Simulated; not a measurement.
A starting guess for YSi:

```yaml
crystal:
  lattice:
    - [-1.86291, 1.86291, 6.30688]
    - [1.86291, -1.86291, 6.30688]
    - [1.86291, 1.86291, -6.30688]
  atoms:
    - { symbol: Y, position: [0.50000, 0.50000, 0.00000] }
    - { symbol: Y, position: [0.25000, 0.75000, 0.50000] }
    - { symbol: Si, position: [0.91600, 0.91600, 0.00000] }
    - { symbol: Si, position: [0.66600, 0.16600, 0.50000] }
```

What pressure and largest force component does PBE (plane waves, PAW) find here?

12.3 GPa and 0.41 eV/Å.

Cell and atoms are relaxed under the start's symmetry. What changes?

The volume grows by 0.9 % and the energy changes by -417 meV/atom; space group I4_1/amd (from I4_1md). Structure at the end of this first relaxation, on a coarse k-mesh:
```yaml
crystal:
  lattice:
    - [-2.06790, 2.06790, 5.16553]
    - [2.06790, -2.06790, 5.16553]
    - [2.06790, 2.06790, -5.16553]
  atoms:
    - { symbol: Y, position: [0.45800, 0.45800, 0.00000] }
    - { symbol: Y, position: [0.20800, 0.70800, 0.50000] }
    - { symbol: Si, position: [0.95800, 0.95800, 0.00000] }
    - { symbol: Si, position: [0.70800, 0.20800, 0.50000] }
```

A made-up cell: these elements were put on the sites of a structure type; neither database checked (COD, Materials Project) lists it. Its standing as an ambient phase is unchecked. The cell was relaxed with PBE under the symmetry of its start; whether a distortion lowers the energy is not shown. The run is not spin-polarised.

Potentials: the later of the program's two PAW sets.
